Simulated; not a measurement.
Tl3VSe4 in space group I-43m (No. 217; V on 2a, Tl on 6b, Se on 8c) at seven volumes, DFT-r²SCAN with PAW potentials, the cubic cell held fixed and the atoms relaxed at each. One row is withheld.

```tsv
V (Å³/atom)	P (GPa)
27.254	2.89
28.153	1.75
29.051	?
29.950	-0.01
30.848	-0.67
31.747	-1.23
32.645	-1.69
```

### Question
Fit the shown pressures and predict the withheld one.

### Answer
P = (3/2)B₀(x^(7/2) − x^(5/2))[1 + (3/4)(B′ − 4)(x − 1)] with x = (V₀/V)^(2/3). Least squares on the six rows gives V₀ = 29.942 Å³/atom, B₀ = 24.3 GPa, B′ = 5.01. At V = 29.051, x = 1.0203 and P = 0.79 GPa. The run itself gave 0.79 GPa.

The first step of the workflow began from a Materials Project structure, measured or hypothetical; the Crystallography Open Database copy checked does not list it. Its standing as an ambient phase is unchecked. The cell was relaxed with r²SCAN under the symmetry of its start; its stability against distortions is not shown here. No spin polarisation was allowed. Scalar-relativistic: spin–orbit coupling is off unless named, which matters more the heavier the elements.

Potentials: the later of the program's two PAW sets.
